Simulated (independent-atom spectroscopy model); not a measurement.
X-ray reflectivity of PbS / ZnO / Si

Calculated: specular X-ray reflectivity by Parratt recursion with Névot-Croce roughness and Henke factors; no beam divergence or background; θ is the grazing angle of incidence, not 2θ. Photon energy 17479.3 eV; layers from the top.

```tsv
layer	density (g/cm³)	thickness (nm)	roughness of its top (nm)
PbS	7.18	38.6	0.95
ZnO	5.08	7.45	0.24
Si	2.33	substrate	0.59
```

```
θ (°)  log₁₀ R
 0.06    -0.04
 0.07    -0.05
 0.08    -0.06
 0.09    -0.07
  0.1    -0.08
 0.11    -0.09
 0.12    -0.11
 0.13    -0.14
 0.14    -0.17
 0.15    -0.25
 0.16    -0.43
 0.17    -0.69
 0.18    -0.95
 0.19    -1.11
  0.2    -1.35
 0.21    -1.44
 0.22    -1.50
 0.23    -1.86
 0.24    -1.88
 0.25    -1.74
 0.26    -2.02
 0.27    -2.52
 0.28    -2.15
 0.29    -2.07
  0.3    -2.46
 0.31    -2.99
 0.32    -2.48
 0.33    -2.40
 0.34    -2.78
 0.35    -3.32
 0.36    -2.87
 0.37    -2.78
 0.38    -3.09
 0.39    -3.47
  0.4    -3.23
 0.41    -3.20
 0.42    -3.51
 0.43    -3.63
 0.44    -3.40
 0.45    -3.48
```

The reflectivity stays below one half from 0.16° on. Away from its ends the grid shows 6 minima deeper than 0.02 in log₁₀ R, and log₁₀ R is -3.5 at 0.45°.
